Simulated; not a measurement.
Polymorphs of MgO, each relaxed with the unnamed program at the PBEsol level (PAW):

A: P6_3/mmc
a = b = 3.494 Å, c = 4.195 Å, α = β = 90.00°, γ = 120.00°

```json
[
 {"atom": "Mg", "site": "2c", "symmetry": "-6m2", "x": "0.3333", "y": "0.6667", "z": "0.2500"},
 {"atom": "O", "site": "2d", "symmetry": "-6m2", "x": "0.6667", "y": "0.3333", "z": "0.2500"}
]
```

B: rock salt (Fm-3m)
a = b = c = 4.2150 Å, α = β = γ = 90.00°

| atom | site | symmetry | x | y | z |
|---|---|---|---|---|---|
| Mg | 4a | m-3m | 0.0000 | 0.0000 | 0.0000 |
| O | 4b | m-3m | 0.5000 | 0.5000 | 0.5000 |

C: CsCl type (Pm-3m)
a = 2.6335 Å, b = 2.6335 Å, c = 2.6335 Å, α = 90.00°, β = 90.00°, γ = 90.00°

```csv
atom,site,symmetry,x,y,z
Mg,1a,m-3m,0.0000,0.0000,0.0000
O,1b,m-3m,0.5000,0.5000,0.5000
```

Task: Order them by energy per atom at 0 K (lowest first) at the level PBEsol.

Result: B (+0 meV/atom), A (+66 meV/atom), C (+737 meV/atom)

Task: Give each one's gap.

Result: A 3.28 eV; B 4.62 eV; C 2.47 eV.

Not the usual ambient phase: A; C. Unstable at this level: C. All cells were relaxed under the symmetry of their starts (and spin orders); stability against distortions was not tested throughout.

Energies hold the estimated change up to a 700 eV cutoff; steps of a few meV lie near the error of the meshes.

Potentials: the earlier of the program's two PAW sets. The files were generated under PBE; for other functionals the program regenerates the frozen cores, and for LDA and PBEsol the local potential too.
